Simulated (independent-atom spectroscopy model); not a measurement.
**X-ray reflectivity of TiN / Au / WS₂ / MgO**

Simulated: specular X-ray reflectivity by Parratt recursion with Névot-Croce roughness and Henke factors; no beam divergence or background; θ is the grazing angle of incidence, not 2θ. Photon energy 10000 eV; layers from the top.

```
layer  density (g/cm³)  thickness (nm)  roughness of its top (nm)
  TiN             5.03            4.98                       0.16
   Au            19.08            3.01                       0.59
  WS₂             7.06            4.07                       0.39
  MgO             3.58       substrate                        0.5
```

(θ (°), log₁₀ R): (0.100, -0.01), (0.150, -0.02), (0.200, -0.04), (0.250, -0.08), (0.300, -0.16), (0.350, -0.32), (0.400, -0.60), (0.450, -0.97), (0.500, -1.31), (0.550, -1.47), (0.600, -1.51), (0.650, -1.52), (0.700, -1.56), (0.750, -1.65), (0.800, -1.81), (0.850, -2.06), (0.900, -2.41), (0.950, -2.90), (1.000, -3.45), (1.050, -3.57), (1.100, -3.46), (1.150, -3.48), (1.200, -3.66), (1.250, -3.99), (1.300, -4.45), (1.350, -4.66), (1.400, -4.30), (1.450, -3.98), (1.500, -3.78), (1.550, -3.69), (1.600, -3.70), (1.650, -3.82), (1.700, -4.07), (1.750, -4.51), (1.800, -5.18), (1.850, -4.98), (1.900, -4.56), (1.950, -4.37), (2.000, -4.34), (2.050, -4.41), (2.100, -4.58), (2.150, -4.84), (2.200, -5.24), (2.250, -5.72), (2.300, -5.66), (2.350, -5.29), (2.400, -5.08), (2.450, -5.00), (2.500, -5.05), (2.550, -5.21)

The reflectivity stays below one half from 0.35° on. Away from its ends the grid shows 4 minima deeper than 0.02 in log₁₀ R, and log₁₀ R is -5.2 at 2.55°.
